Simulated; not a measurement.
**AcSe₂ (fluorite structure)**

Method: PBE, scalar-relativistic; no spin polarisation; PAW, 600 eV, 8×8×8 k-mesh, Gaussian smearing of 0.05 eV; PAW files: the program's generated set soft_2.

```cif
data_structure
_symmetry_space_group_name_H-M 'P 1'
_symmetry_Int_Tables_number 1
_cell_length_a 5.2042
_cell_length_b 5.2042
_cell_length_c 5.2042
_cell_angle_alpha 60.000
_cell_angle_beta 60.000
_cell_angle_gamma 60.000
_cell_volume 99.67
loop_
_atom_site_label
_atom_site_type_symbol
_atom_site_fract_x
_atom_site_fract_y
_atom_site_fract_z
_atom_site_occupancy
Ac1 Ac 0.00000 0.00000 0.00000 1
Se1 Se 0.25000 0.25000 0.25000 1
Se2 Se 0.75000 0.75000 0.75000 1
```

The cell came from substitution into a structure type; whether the compound takes it is for experiment to say.

Cell and atoms are those of this level's equilibrium.

Path: Γ–X–U | K–Γ–L–W–X, with Γ = (0.000, 0.000, 0.000), X = (0.500, 0.000, 0.500), U = (0.625, 0.250, 0.625), K = (0.375, 0.375, 0.750), L = (0.500, 0.500, 0.500), W = (0.500, 0.250, 0.750) in reciprocal vectors of the calculation's cell.

Problem. Is it a metal or an insulator, and if it has a gap, where are the band edges on this path?

Solution. A metal: bands cross the Fermi level.

Levels between -3 and 5 eV from the Fermi level at the path's named points:
```tsv
point	below E_F (eV)	above E_F (eV)
Γ	-2.73 -2.73 -2.73	0.08 0.08 0.08 3.17 3.17 3.95
X	-1.72 -1.72 -0.30 -0.30	0.41 2.90 4.67 4.78
U and K	-2.00 -1.61 -0.82 -0.21	0.21 3.46 4.54 4.87
L	-2.05 -2.05 -1.65 -1.22 -0.78 -0.78	3.85 3.85 4.88
W	-2.99 -2.36 -1.11 -1.11 -0.19	0.27 3.96 4.10 4.93 4.93
```

With 53 valence electrons in the calculation's cell and no magnetic order, the bands, two electrons each, can't all be full or empty: band theory demands a metal. A formal count (Ac³⁺, Se²⁻) falls 1 electron a formula unit short of closing the anions' shells, so the anion bands keep holes, which fits the metal found.

No spin–orbit coupling, a notable omission for heavy elements. Spin polarisation wasn't tried. A displaced or strained copy of the relaxed cell lay 1.5 meV/atom lower, so the structure isn't a true minimum at this level, unless the mesh, which matters in a metal, makes it so.

Run times: of two timed runs behind this (PBE single point; inputs of 3 atoms), the shorter needed 15 s of wall time and the longer 27 s, on 2 threads of Intel Xeon Platinum 8375C (Ice Lake). Launch command: `dft run input.yaml --threads 2 --pin off --max-ram 3072MiB --backend cpu --events-out ev --progress --plain --runs-dir out`. The hosts were shared, so the times are rough. The program was a development build.
